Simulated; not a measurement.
Bulk modulus by a P(V) fit from PBE minus that from PBEsol (% of the latter), each on its own relaxed cell (plane waves, PAW; no spin–orbit coupling, no Hubbard U), by class (classes overlap):

| class | phases | mean | median | mean absolute | 10th percentile | 90th percentile | share above zero (%) |
|---|---|---|---|---|---|---|---|
| elements | 30 | -13 | -12 | 13 | -24 | -5 | 0 |
| intermetallics | 30 | -9 | -9 | 9 | -13 | -7 | 0 |
| oxides of main-group elements | 14 | -6 | -9 | 9 | -11 | 1 | 14 |
| transition-metal oxides | 15 | -13 | -10 | 13 | -17 | -8 | 0 |
| sulfides, selenides and tellurides | 12 | -11 | -11 | 11 | -15 | -5 | 0 |
| nitrides | 16 | -7 | -8 | 7 | -12 | -4 | 0 |
| phosphides, arsenides and antimonides | 13 | -10 | -8 | 10 | -13 | -6 | 0 |
| carbides, borides and silicides | 23 | -7 | -7 | 7 | -11 | -4 | 0 |
| crystals with elements from indium on | 58 | -11 | -9 | 11 | -19 | -6 | 0 |
| all crystals | 159 | -10 | -9 | 10 | -15 | -4 | 1 |

Some cases that may be named, with their rank among the 159 from the lowest: Bi, A7 (α-As type) -30 % (rank 2); Zn, diamond -29 % (rank 3); NbRu, rock salt -9 % (rank 78); NbIr, rock salt -9 % (rank 79); Be, fcc (Cu type) -1 % (rank 157); SiCO4, I-4 (Si on 2a, C on 2c, O on 8g) 3 % (rank 158).

The phases are those computed here, hypothetical ones among them, not a balanced benchmark, and neither functional is the truth. Pairs that end in unlike spin orders or unlike minima (c/a over 6 % apart, 30 % for weakly bound crystals), magnets with 4f shells, solids of gases and phases set aside for tests are left out.

10 of the phases carry moments, in the orders computed and without U.

Typed or built starts, not in the databases checked: Zn, diamond; NbIr, rock salt; NbRu, rock salt; Be, fcc (Cu type); SiCO4, I-4 (Si on 2a, C on 2c, O on 8g). Not the usual ambient phase: Zn, diamond; NbIr, rock salt; NbRu, rock salt; Be, fcc (Cu type); SiCO4, I-4 (a high-pressure phase). Unstable at this level: Zn, diamond with PBEsol; NbIr, rock salt with PBEsol; NbRu, rock salt with PBEsol. All cells were relaxed under the symmetry of their starts (and spin orders); stability against distortions was not tested throughout. Named crystals with no word on spin ran without spin polarisation. Scalar-relativistic: spin–orbit coupling is off unless named, which matters more the heavier the elements.

Potentials: the earlier of the program's two PAW sets. The files were generated under PBE; for other functionals the program regenerates the frozen cores, and for LDA and PBEsol the local potential too.

The program is a plane-wave DFT code.
